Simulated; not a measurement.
TiS2:
```cif
data_S2Ti
_chemical_formula_sum 'Ti1 S2'
_space_group_name_H-M_alt 'P-3m1'
_space_group_IT_number 164
_space_group_name_Hall '-P 3 2"'
_cell_length_a 3.31477
_cell_length_b 3.31477
_cell_length_c 5.44636
_cell_angle_alpha 90.000
_cell_angle_beta 90.000
_cell_angle_gamma 120.000
loop_
_atom_site_label
_atom_site_type_symbol
_atom_site_symmetry_multiplicity
_atom_site_Wyckoff_symbol
_atom_site_fract_x
_atom_site_fract_y
_atom_site_fract_z
_atom_site_occupancy
Ti1 Ti 1 a 0.00000 0.00000 0.00000 1
S1 S 2 d 0.33333 0.66667 0.26092 1
```

Relaxed at zero pressure with LDA (plane waves, PAW).

### Question
The volume is lowered by 9 % and shape and atoms relax at that volume. What pressure results, and how do the axes share the change?

### Answer
6.3 GPa; a -2.4 %, b -2.4 %, c -4.4 %; the energy rises by 27 meV/atom.

### Question
Give the new structure.

### Answer

Space group P-3m1 (No. 164); a = b = 3.2347 Å, c = 5.2045 Å, α = β = 90.00°, γ = 120.00°

| atom | site | symmetry | x | y | z |
|---|---|---|---|---|---|
| Ti | 1a | -3m. | 0.0000 | 0.0000 | 0.0000 |
| S | 2d | 3m. | 0.3333 | 0.6667 | 0.2762 |

The phase is kept; no other phase was compared at this pressure.

Symmetry was held in the LDA relaxation. The run is not spin-polarised. A crystal of weakly bound layers computed without a dispersion correction: the cell and the soft elastic constants depend strongly on that.

Potentials: the later of the program's two PAW sets.
